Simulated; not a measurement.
SnO2 in space group Pbcn (No. 60; Sn on 4c, O on 8d), PBE in a plane-wave PAW code, all energies at zero smearing, with the estimated change up to a 700 eV cutoff added, with one set of potentials and settings (totals compare only within such a set). Cell of 12 atoms (4 Sn, 8 O): -28636.116 eV.

```
element                            reference phase  E (eV/atom)
-------  -----------------------------------------  -----------
Sn                      Fd-3m, 2 atoms in the cell   -6024.2887
O        C2/m, 4 atoms in the cell, spin-polarised    -565.0042
```

Formation energy per atom, worked out: (-28636.116 − 4×(-6024.2887) − 8×(-565.0042))/12 = -1.577 eV/atom (-152 kJ per mol of atoms), at 0 K, without zero-point energy or fitted corrections.

This is a known high-pressure phase of the composition, computed here at zero pressure and temperature. Symmetry was held in the PBE relaxation; its stability against distortions is not shown here. The references are the lowest solids computed at this level, not always the standard phases (solids in place of the gases). Scalar-relativistic: spin–orbit coupling is off unless named, which matters more the heavier the elements.

Potentials: the earlier of the program's two PAW sets.
